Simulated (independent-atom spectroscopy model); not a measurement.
## X-ray reflectivity of GaAs / Hf / TaN / ZrO₂ / Al₂O₃

Calculated: specular X-ray reflectivity by Parratt recursion with Névot-Croce roughness and Henke factors; no beam divergence or background; θ is the grazing angle of incidence, not 2θ. Photon energy 17479.3 eV; layers from the top.

```
layer  density (g/cm³)  thickness (nm)  roughness of its top (nm)
 GaAs             4.89            7.94                          1
   Hf            12.37            2.97                        0.7
  TaN            13.58            4.72                       0.34
 ZrO₂             5.45            5.27                       0.35
Al₂O₃             3.95       substrate                       0.61
```

(θ (°), log₁₀ R): (0.070, -0.03), (0.090, -0.04), (0.110, -0.05), (0.130, -0.08), (0.150, -0.12), (0.170, -0.21), (0.190, -0.40), (0.210, -0.64), (0.230, -0.75), (0.250, -0.83), (0.270, -1.02), (0.290, -1.36), (0.310, -1.95), (0.330, -3.31), (0.350, -2.88), (0.370, -2.46), (0.390, -2.45), (0.410, -2.57), (0.430, -2.64), (0.450, -2.63), (0.470, -2.65), (0.490, -2.79), (0.510, -3.08), (0.530, -3.61), (0.550, -4.85), (0.570, -4.31), (0.590, -3.76), (0.610, -3.57), (0.630, -3.51), (0.650, -3.50), (0.670, -3.50), (0.690, -3.50), (0.710, -3.53), (0.730, -3.61), (0.750, -3.76), (0.770, -3.99), (0.790, -4.28), (0.810, -4.56), (0.830, -4.71), (0.850, -4.69), (0.870, -4.65), (0.890, -4.62), (0.910, -4.61), (0.930, -4.62), (0.950, -4.64), (0.970, -4.68), (0.990, -4.74), (1.010, -4.81), (1.030, -4.88), (1.050, -4.93)

The reflectivity stays below one half from 0.19° on. Away from its ends the grid shows 3 minima deeper than 0.02 in log₁₀ R, and log₁₀ R is -4.9 at 1.05°.
